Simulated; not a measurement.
Formation energies at 0 K from PBEsol in a plane-wave PAW code, against the elements in the same set-up, with no fitted corrections:

```json
[
 {"phase": "Ti2C, Fd-3m (Ti on 32e, C on 16d)", "ΔH_f (eV/atom)": "-0.708"},
 {"phase": "Ti2AlC, P6_3/mmc (Ti on 4f, Al on 2d, C on 2a)", "ΔH_f (eV/atom)": "-0.753"},
 {"phase": "TiAl2, Cmmm (Ti on 4i, Al on 2b, Al on 2d, Al on 4j)", "ΔH_f (eV/atom)": "-0.429"},
 {"phase": "TiC, rock salt", "ΔH_f (eV/atom)": "-0.908"},
 {"phase": "Al4C3, R-3m (Al on 6c, Al on 6c, C on 6c, C on 3a)", "ΔH_f (eV/atom)": "-0.093"},
 {"phase": "Ti3AlC2, P6_3/mmc (Ti on 4f, Ti on 2a, Al on 2b, C on 4f)", "ΔH_f (eV/atom)": "-0.830"},
 {"phase": "TiAl, CsCl type", "ΔH_f (eV/atom)": "-0.263"},
 {"phase": "TiAl3, Cu3Au type", "ΔH_f (eV/atom)": "-0.372"},
 {"phase": "Ti3Al, P6_3/mmc (Al on 2c, Ti on 6h)", "ΔH_f (eV/atom)": "-0.275"},
 {"phase": "Ti3AlC, anti-perovskite", "ΔH_f (eV/atom)": "-0.632"}
]
```

### Question
Is Ti3AlC, anti-perovskite stable against these phases and the elements?

### Answer
The lowest competing mixture is 0.53 Ti2AlC + 0.27 Ti3Al + 0.20 Ti2C (fractions of atoms) at -0.617 eV/atom, so it lies 15 meV/atom below it and is stable within this set. The full set behind this holds at least three quarters of the ordered compounds of these elements in the selection from the Crystallography Open Database that was checked; others could change the result.

Not the usual ambient phase: TiAl, CsCl type. Standing as an ambient phase not checked: Ti3AlC, anti-perovskite; Ti2C, Fd-3m (Ti on 32e, C on 16d); Ti2AlC, P6_3/mmc (Ti on 4f, Al on 2d, C on 2a); TiAl2, Cmmm (Ti on 4i, Al on 2b, Al on 2d, Al on 4j); Al4C3, R-3m (Al on 6c, Al on 6c, C on 6c, C on 3a); Ti3AlC2, P6_3/mmc (Ti on 4f, Ti on 2a, Al on 2b, C on 4f); TiAl3, Cu3Au type. Unstable at this level: TiAl, CsCl type. All cells were relaxed under the symmetry of their starts (and spin orders); stability against distortions was not tested throughout. Rows with no word on spin ran without spin polarisation.

Potentials: the later of the program's two PAW sets.

Formation energies count from the lowest solids of the elements computed at the same level, not from gases.
